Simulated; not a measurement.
Polymorphs of ZrS, each relaxed with DFT-r²SCAN with PAW potentials:

A: rock salt (Fm-3m)
a = b = c = 5.224 Å, α = β = γ = 90.00°

```
atom  site  symmetry       x       y       z
----  ----  --------  ------  ------  ------
Zr      4a      m-3m  0.0000  0.0000  0.0000
S       4b      m-3m  0.5000  0.5000  0.5000
```

B: P4/nmm
a = b = 3.6008 Å, c = 5.5554 Å, α = β = γ = 90.00°

```tsv
atom	site	symmetry	x	y	z
Zr	2c	4mm	0.5000	0.0000	0.1861
S	2c	4mm	0.0000	0.5000	0.2961
```

Order them by energy per atom at 0 K (lowest first) at the level r²SCAN.

B (+0 meV/atom), A (+104 meV/atom)

Standing as an ambient phase not checked: A; B. All cells were relaxed under the symmetry of their starts (and spin orders); stability against distortions was not tested throughout. Rows with no word on spin ran without spin polarisation. Scalar-relativistic: spin–orbit coupling is off unless named, which matters more the heavier the elements.

Energies hold the estimated change up to a 700 eV cutoff; steps of a few meV lie near the error of the meshes.

Potentials: the later of the program's two PAW sets.
